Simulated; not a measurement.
According to PBEsol in a plane-wave PAW code, C in the hexagonal phase (P6_3/mmc; C on 4f, C on 4f, C on 4e) relaxes to a = 2.508 Å, c = 12.369 Å. C on 4f has 4 nearest neighbours from 1.54 Å (tetrahedral); C on 4f has 4 nearest neighbours from 1.54 Å (tetrahedral); C on 4e has 4 nearest neighbours from 1.54 Å (tetrahedral).

It is gapped at this level: 4.33 eV (indirect). The valence maximum lies at Γ and the conduction minimum on the Γ–M line, 74 % of the way from Γ (6 equivalent valleys). HSE06 on the same cell gives 5.62 eV. The electron mass is 0.23, 0.74, 1.4 mₑ (principal values).

An equation-of-state fit gives a bulk modulus of 450 GPa. The relaxed-ion elastic constants in GPa are C11 = 1190, C12 = 108, C13 = 50.7, C33 = 1260, C44 = 487. The elastic constants imply a Debye temperature near 2230 K. Perturbation theory gives ε∞ = 5.81 (xx = yy), 5.97 (zz).

The first step of the workflow began from a Materials Project structure, measured or hypothetical. Its sites differ from those of the usual phase in this space group: another stacking or structure type. Symmetry was held in the PBEsol relaxation; whether a distortion lowers the energy is not shown.

Potentials: the later of the program's two PAW sets.
